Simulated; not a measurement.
A starting guess for B₂Ir:

```xyz
3
Lattice="-1.3450 1.3450 3.2919 1.3450 -1.3450 3.2919 1.3450 1.3450 -3.2919" Properties=species:S:1:pos:R:3 pbc="T T T"
Ir     0.0000     0.0000     0.0000
B      0.0000     0.0000     2.2076
B      0.0000     0.0000     4.3763
```

Question: What pressure and largest force component does plane-wave PAW PBEsol find here?

Answer: 50.5 GPa and 1.88 eV/Å.

Question: Cell and atoms are relaxed under the start's symmetry. What changes?

Answer: The volume grows by 10.9 % and the energy changes by -186 meV/atom; space group I4/mmm. Structure at the end of this first relaxation, on a 12×12×12 k-mesh:
```xyz
3
Lattice="-1.3899 1.3899 3.4194 1.3899 -1.3899 3.4194 1.3899 1.3899 -3.4194" Properties=species:S:1:pos:R:3 pbc="T T T"
Ir     0.0000     0.0000     0.0000
B      0.0000     0.0000     2.1797
B      0.0000     0.0000     4.6590
```

A made-up cell: these elements were put on the sites of a structure type; neither database checked (COD, Materials Project) lists it. Whether it is the stable phase at ambient conditions was not checked. Symmetry was held in the PBEsol relaxation; whether a distortion lowers the energy is not shown. The run is not spin-polarised. Spin–orbit coupling is left out wherever it is not named.

Potentials: the earlier of the program's two PAW sets. The files were generated under PBE; for other functionals the program regenerates the frozen cores, and for LDA and PBEsol the local potential too.
